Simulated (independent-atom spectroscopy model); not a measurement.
# Microprobe k-ratios of Gd₂BiO₂

Material: Gd₂BiO₂, density 8.845 g/cm³ (from a DFT-relaxed cell). Simulated microprobe data: single-scattering Monte Carlo (8000 tracks, Dirac elastic cross sections, Joy-Luo stopping), k-ratios against notional pure-element standards, absorption on the way out, no fluorescence or Coster-Kronig feeding. H to Be give no line. Absorption of lines under 1 keV comes from tables that are poor there, so their k-ratios are uncertain by tens of per cent; lines near an edge of the matrix are ill-defined too.

Beam 20 keV at normal incidence, take-off angle 52.5°.

| line | mass share (%) | k-ratio | k / mass fraction | escaping fraction | mean depth (nm) |
| --- | --- | --- | --- | --- | --- |
| Gd Lα | 56.6 | 0.546 | 0.96 | 0.91 | 270 |
| Bi Mα | 37.6 | 0.293 | 0.78 | 0.61 | 320 |
| O Kα | 5.8 | 0.0246 | 0.43 | 0.18 | 360 |

Run: 0.90 s of CPU time on 1 thread of Intel(R) Xeon(R) Processor @ 2.60GHz (shared host), peak memory 0.87 GiB. The time includes the standards where they had not yet been cached.
